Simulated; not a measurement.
Method: DFT PBE, scalar-relativistic, plane waves, PAW. Settings: cutoff 420 eV, Γ-centred meshes no coarser than 0.19 Å⁻¹ for metals and 0.3 Å⁻¹ for insulators (2π included), Gaussian smearing.

Temperature and zero-point effects are left out. Larger cells and other orderings weren't all tried, so the list isn't exhaustive. The k mesh leaves about 4 meV/atom of noise in metals. No run is spin-polarised.

Order these relaxed structures of YS₃ by energy, lowest first, with the energy over the lowest of them.
A.

```xyz
4
Lattice="-1.8611 1.8611 5.8560 1.8611 -1.8611 5.8560 1.8611 1.8611 -5.8560" Properties=species:S:1:pos:R:3 pbc="T T T"
Y     0.0000    0.0000    0.0000
S     0.0000    0.0000    5.8560
S     1.8611    0.0000    2.9280
S     0.0000    1.8611    2.9280
```

B.

```xyz
4
Lattice="0.0000 3.3693 3.3693 3.3693 0.0000 3.3693 3.3693 3.3693 0.0000" Properties=species:S:1:pos:R:3 pbc="T T T"
Y     0.0000    0.0000    0.0000
S     3.3693    3.3693    3.3693
S     1.6846    1.6846    1.6846
S     5.0539    5.0539    5.0539
```

A (0 meV/atom), B (370 meV/atom).

Time and hardware: 4 of the runs behind this (PBE cell relaxation; inputs of 2 to 32 atoms) took 13 s to 3.2 min of wall time each, on 1 to 2 threads of Arm Neoverse V2 or Intel Xeon 6975P-C (Granite Rapids), where recorded. Some hosts were shared with other jobs. The program was a development build.
